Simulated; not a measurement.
Simulated powder pattern, Cu Kα, λ = 1.54184 Å (kinematic, ideal powder, no thermal factors, no anomalous dispersion; the 30 strongest lines at most, above 1 %, up to 2θ = 90°):

```
2θ (°)  I/Imax (%)
------  ----------
31.59          100
36.63           93
52.78           61
62.82           45
65.96           20
77.89          9.3
86.46           20
89.29           28
```

The pattern belongs to a structure relaxed with DFT-PBE with PAW potentials.

Task: Which of these materials gives this?
A. TePb, rock salt
B. VGe, rock salt
C. NbC, rock salt
D. YN, rock salt

Result: D, YN, rock salt

Task: Give the lattice parameters.

Result: a = 4.906 Å.

Space group Fm-3m (rock salt). The PBE relaxation kept the symmetry of its start. No spin polarisation was allowed.

Potentials: the later of the program's two PAW sets.
